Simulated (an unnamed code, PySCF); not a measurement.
A molecule has these computed properties:

```
Property                                                                                                                                                                                               Result
-------------------------------------------------------------------------------------------------------------------------------------------------------------------------------------------------  ----------
mean static polarisability (r2SCAN/def2-TZVPD, PySCF; gas phase, geometry B3LYP-D3(BJ)/def2-TZVP)                                                                                                  63.5 bohr³
highest occupied level (PBE0/def2-TZVPD, PySCF; gas phase, geometry B3LYP-D3(BJ)/def2-TZVP)                                                                                                         -13.37 eV
orbital gap (PBE0/def2-TZVPD, PySCF; gas phase, geometry B3LYP-D3(BJ)/def2-TZVP)                                                                                                                      4.69 eV
orbital gap (PBE/def2-TZVPD, PySCF; gas phase, geometry B3LYP-D3(BJ)/def2-TZVP)                                                                                                                       3.03 eV
highest occupied level (PBE/def2-TZVPD, PySCF; gas phase, geometry B3LYP-D3(BJ)/def2-TZVP)                                                                                                          -12.38 eV
vertical ionisation energy (to the doublet) (CCSD(T)/CBS(def2-TZVPPD,def2-QZVPPD), the unnamed code; geometry B3LYP-D3(BJ)/def2-TZVP (unnamed code). Frozen core, no spin-orbit coupling)                            15.61 eV
orbital gap (HF/def2-TZVPD, PySCF; gas phase, geometry B3LYP-D3(BJ)/def2-TZVP)                                                                                                                        9.65 eV
vertical electron affinity (to the doublet; negative means unbound) (CCSD(T)/CBS(def2-TZVPPD,def2-QZVPPD), the unnamed code; geometry B3LYP-D3(BJ)/def2-TZVP (unnamed code). Frozen core, no spin-orbit coupling)     6.76 eV
orbital gap (r2SCAN/def2-TZVPD, PySCF; gas phase, geometry B3LYP-D3(BJ)/def2-TZVP)                                                                                                                    3.37 eV
```

Problem. Which substance is it?
A. ISn+ (SMILES [Sn+][I])
B. SSn (SMILES [S]=[Sn])
C. HISn (SMILES [SnH][I])
D. HIZn (SMILES [ZnH][I])

Solution. A, ISn+ (SMILES [Sn+][I]). The others differ: SSn (SMILES [S]=[Sn]) has highest occupied level -6.32 eV (PBE/def2-TZVPD, PySCF; gas phase, geometry PBE-D3(BJ)/def2-TZVP) and highest occupied level -7.37 eV (PBE0/def2-TZVPD, PySCF; gas phase, geometry PBE0-D3(BJ)/def2-TZVP); HIZn (SMILES [ZnH][I]) has highest occupied level -6.61 eV (PBE/def2-TZVPD, PySCF) and orbital gap 4.93 eV (PBE/def2-TZVPD, PySCF); HISn (SMILES [SnH][I]) has highest occupied level -6.80 eV (PBE0/def2-TZVPD, PySCF) and orbital gap 3.59 eV (PBE0/def2-TZVPD, PySCF).

The unnamed code is a first-principles code.
